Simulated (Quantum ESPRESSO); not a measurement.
```
CELL_PARAMETERS angstrom
      4.81270     0.00000     0.00000
      0.00000     4.87188     0.00000
     -0.86289     0.00000     4.96659
ATOMIC_POSITIONS crystal
  Ti 0.27744 0.44719 0.71315
  Ti 0.72256 0.55281 0.28685
  Ti 0.72256 0.94719 0.78685
  Ti 0.27744 0.05281 0.21315
  O  0.44536 0.74237 0.96677
  O  0.55464 0.25763 0.03323
  O  0.55464 0.24237 0.53323
  O  0.44536 0.75763 0.46677
  O  0.06384 0.32303 0.35156
  O  0.93616 0.67697 0.64844
  O  0.93616 0.82303 0.14844
  O  0.06384 0.17697 0.85156
```
Geometry: a computed entry of the Materials Project; it was not checked against measured cells. It is TiO2 in P2₁/c; whether this form has been observed was not checked. Stability against distortions was not tested. The run has no spin polarisation.

A lattice sum over point charges, one formal value an element (Ti +4, O -2), with no Sternheimer factor, costs far less than a self-consistent run. Taken along the main axis of each site's self-consistent tensor, it gives:

| site | V along that axis, point charges (a.u.) |
|---|---|
| Ti (atoms 1, 2, 3, 4) | 0.012 |
| O1 (atoms 5, 6, 7, 8) | -0.038 |

Problem. How do the values of PBE PAW (JTH datasets; density from pw.x of a modified build of Quantum ESPRESSO, gradients reconstructed from it by a script) compare?

Solution. 
| site | Vzz, PAW (a.u.) | PAW over point charges |
|---|---|---|
| Ti | 0.262 | 22 |
| O1 | -0.137 | 3.6 |
  Cores are frozen. Against all-electron runs on small test molecules, this scheme's |Vzz| missed by −2 to +6 % on O. Ti had no test against all-electron runs. Where η passes 0.9 the sign of Vzz means little.
